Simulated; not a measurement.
A run. Input:

Input:
```yaml
crystal:
  lattice:
    - [4.3520667283, 0.0, 0.0]
    - [-2.1760333641, 3.7690003456, 0.0]
    - [0.0, 0.0, 4.5766374074]
  atoms:
    - { symbol: Ga, position: [0.3333333333, 0.6666666667, 0.4656209522] }
    - { symbol: Ga, position: [0.6666666667, 0.3333333333, 0.5343790478] }
    - { symbol: H, position: [0.3333333333, 0.6666666667, 0.0955890771] }
    - { symbol: H, position: [0.6666666667, 0.3333333333, 0.9044109229] }
    - { symbol: Sr, position: [0.0, 0.0, 0.0] }
kpoints:
  mp_grid: { grid: [11, 11, 9] }
  band_path:
    path:
      - [[0.0, 0.0, 0.0], [0.5, 0.0, 0.0], [0.3333333333, 0.3333333333, 0.0], [0.0, 0.0, 0.0], [0.0, 0.0, 0.5], [0.5, 0.0, 0.5], [0.3333333333, 0.3333333333, 0.5], [0.0, 0.0, 0.5]]  # Γ-M-K-Γ-A-L-H-A
      - [[0.5, 0.0, 0.5], [0.5, 0.0, 0.0]]  # L-M
      - [[0.3333333333, 0.3333333333, 0.5], [0.3333333333, 0.3333333333, 0.0]]  # H-K
    npoints: 12
basis: { xc_grid: 2 }
hamiltonian:
  xc: pbesol
  pseudopotentials: { kind: paw }
scf:
  n_extra_bands: 10
  convergence: { dr2_threshold: 0.0000000001 }
  occupations: { method: gaussian, width: 0.05 }
checkpoint: { write: metal.run }
output:
  forces: true
  stress: true
  eigenvalues: true
  cutoff_correction: 700 eV
  dos:
    e_range: [-15.0, 12.0]
    de: 0.05
    nscf_kmesh: { grid: [17, 17, 14] }
    projected: { site_lists: { cell: [Ga, H, Sr] } }
```

Output (shortened):

```
Pseudopotential: Ga, paw, valence charge 13
Pseudopotential: H, paw, valence charge 1
Pseudopotential: Sr, paw, valence charge 10
Functional definition: PBEsol
Crystal: 5 atoms, lattice volume = 75.070 Å³
Basis set: ecut = 420 eV, 1461 PW (Γ), exchange–correlation on 60×60×64 points (8 copies of the dense FFT grid, shifted against one another)
Bands: 29, of which v1, the nominal top of the filled ones, is band 19 counted from 1 (18 counted from 0)
Symmetry: 12 space group operations
Space group: P-3m1 (ITA 164), of the structure as read, at distance tolerance 4.2e-5 Å
k-points: 120 of 1089
SCF iter   1: F=—  HF=-11012.212891 eV  |F-HF|=—  |Δ(HF+E_count)|=         —  Δρ=6.00e-3  dr2=2.36e-2  ethr=1.77e-3  ⟨swp⟩=7.0  Hψ=18323  notcnv=0  defer=104
preconditioner: auto → Kerker (q_TF=auto, 2.436 Å⁻¹)
SCF iter   2: F=—  HF=-11012.208318 eV  |F-HF|=—  |Δ(HF+E_count)|=   4.57e-3  Δρ=3.27e-3  dr2=8.92e-3  ethr=6.21e-5  ⟨swp⟩=2.2  Hψ=5524  notcnv=0  defer=222
SCF iter   3: F=—  HF=-11012.205549 eV  |F-HF|=—  |Δ(HF+E_count)|=   2.77e-3  Δρ=6.04e-4  dr2=6.15e-4  ethr=2.35e-5  ⟨swp⟩=2.0  Hψ=3568  notcnv=0  defer=222
SCF iter   4: F=—  HF=-11012.205452 eV  |F-HF|=—  |Δ(HF+E_count)|=   9.65e-5  Δρ=3.33e-4  dr2=1.87e-4  ethr=1.62e-6  ⟨swp⟩=1.2  Hψ=3312  notcnv=0  defer=222
SCF iter   5: F=—  HF=-11012.205407 eV  |F-HF|=—  |Δ(HF+E_count)|=   4.50e-5  Δρ=9.05e-5  dr2=6.72e-6  ethr=4.93e-7  ⟨swp⟩=2.0  Hψ=5196  notcnv=0  defer=222
SCF iter   6: F=—  HF=-11012.205399 eV  |F-HF|=—  |Δ(HF+E_count)|=   7.79e-6  Δρ=5.47e-5  dr2=2.35e-6  ethr=1.77e-8  ⟨swp⟩=2.0  Hψ=5196  notcnv=0  defer=222
SCF iter   7: F=—  HF=-11012.205397 eV  |F-HF|=—  |Δ(HF+E_count)|=   2.17e-6  Δρ=2.28e-5  dr2=3.15e-7  ethr=6.20e-9  ⟨swp⟩=2.0  Hψ=4953  notcnv=0  defer=222
SCF iter   8: F=—  HF=-11012.205397 eV  |F-HF|=—  |Δ(HF+E_count)|=   6.01e-8  Δρ=3.76e-6  dr2=1.61e-8  ethr=8.28e-10  ⟨swp⟩=2.0  Hψ=4893  notcnv=0  defer=222
SCF iter  10: F=-11012.205397 eV  HF=-11012.205397 eV  |F-HF|=6.91e-11  |Δ(HF+E_count)|=  5.33e-10  Δρ=2.36e-7  dr2=7.70e-11  ethr=1.00e-12  ⟨swp⟩=9.6  Hψ=19306  notcnv=0
SCF 1 converged in 10 iterations: F = -11012.205397 eV  dr2 = 7.70e-11
NSCF: frozen V_eff on 111 k-points
NSCF: frozen V_eff on 408 k-points
SCF converged after 10 iterations
Free energy (F): -11012.205397 eV
Harris-Foulkes:  -11012.205397 eV  (|F-HF|=6.91e-11)
Internal energy: -11012.204969 eV  (E = F + TS)
E sigma→0 (E₀):  -11012.205183 eV
Entropy (-TS):   -0.000428 eV (-0.086 meV/atom)
Estimated correction to a cutoff of 700 eV: -0.005796 eV
Fermi energy:    8.986786 eV
--- Per-component energies (eV) ---
  E_band       = -176.320544
  E_kinetic    = 505.583624
  E_local      = -4744.640196  (includes V_loc(G=0)·N_el)
  E_nonlocal   = 1053.211550
  E_hartree    = 2085.448718
  E_xc         = -328.726624
  E_vxc        = -303.830533  (∫ρ·V_xc dr)
  E_paw        = -6539.796918  (= ΣΔE_a)
  E_vpaw       = -857.539670  (= ΣTr[D̂ρ^β])
  E_aug_tail   = -0.002415  (compensation charges beyond the density's cutoff)
  E_ewald      = -3045.143011
  E_core_change = 1.860303  (= ΣΔE_core)
  E_smearing   = -0.000428  (= −TS)
  E_closure    = 0.000000  (closes the sum)
  Σ components = -11012.205397   (vs F -11012.205397, Δ=0.00e0)
  [band-id]    e_kinetic+e_local+e_nonlocal+2·e_hartree+e_vxc+e_vpaw+e_augmentation_tail = -176.320204   (vs E_band -176.320544, Δ=3.40e-4)
--- Forces (eV/Å), atoms counted from 1 ---
  atom   1  Ga     0.00000000     0.00000000     0.00005475
  atom   2  Ga     0.00000000     0.00000000    -0.00005475
  atom   3  H      0.00000000     0.00000000    -0.00004548
  atom   4  H      0.00000000     0.00000000     0.00004548
  atom   5  Sr     0.00000000     0.00000000     0.00000000
  max |Σ_I F_I| component: 1.86e-17 eV/Å
--- Stress (GPa, compression-positive) ---
        0.001852       0.000000       0.000000
        0.000000       0.001852       0.000000
        0.000000       0.000000      -0.000737
  P = ⅓ Tr σ = 0.0010 GPa (0.010 kbar)
--- Band table (eV; the first three rows and the last of 120) ---
  k-point 0: bands = ["-26.4837", "-8.5838", "-8.5040", "-8.5040", "-6.0196", "-5.8842", "-5.8842", "-5.8828", "-5.8828", "-5.7591", "-5.6740", "-5.6740", "-5.6544", "-5.6544", "-1.1997", "4.4395", "5.5000", "8.3368", "8.3368", "9.1542", "12.5967", "12.5967", …
  k-point 1: bands = ["-26.4834", "-8.5969", "-8.5033", "-8.5033", "-6.0170", "-5.8838", "-5.8838", "-5.8832", "-5.8832", "-5.7575", "-5.6756", "-5.6756", "-5.6532", "-5.6532", "-1.1070", "3.9838", "5.7710", "8.4154", "8.4154", "9.3640", "11.9968", "11.9968", …
  k-point 2: bands = ["-26.4826", "-8.6296", "-8.5014", "-8.5014", "-6.0103", "-5.8847", "-5.8847", "-5.8824", "-5.8824", "-5.7535", "-5.6791", "-5.6791", "-5.6508", "-5.6508", "-0.8403", "3.1597", "6.1451", "8.6447", "8.6447", "9.8216", "11.3519", "11.3519", …
  k-point 119: bands = ["-26.4699", "-8.6702", "-8.6263", "-8.6252", "-6.0521", "-5.9681", "-5.9678", "-5.8987", "-5.7709", "-5.7610", "-5.6863", "-5.6582", "-5.6542", "-5.4557", "1.6069", "2.0681", "4.6875", "4.7435", "6.4637", "11.3817", "12.7677", …
```

Cost: about 60 core-seconds (a rough figure) on shared cores.

The workflow started from an entry of the Crystallography Open Database (COD). Its standing as an ambient phase is unchecked. The PBEsol relaxation kept the symmetry of its start; of distortions, only those at the zone centre were tested. Spin–orbit coupling is left out wherever it is not named.

Potentials: the later of the program's two PAW sets.

The program is a plane-wave DFT code.
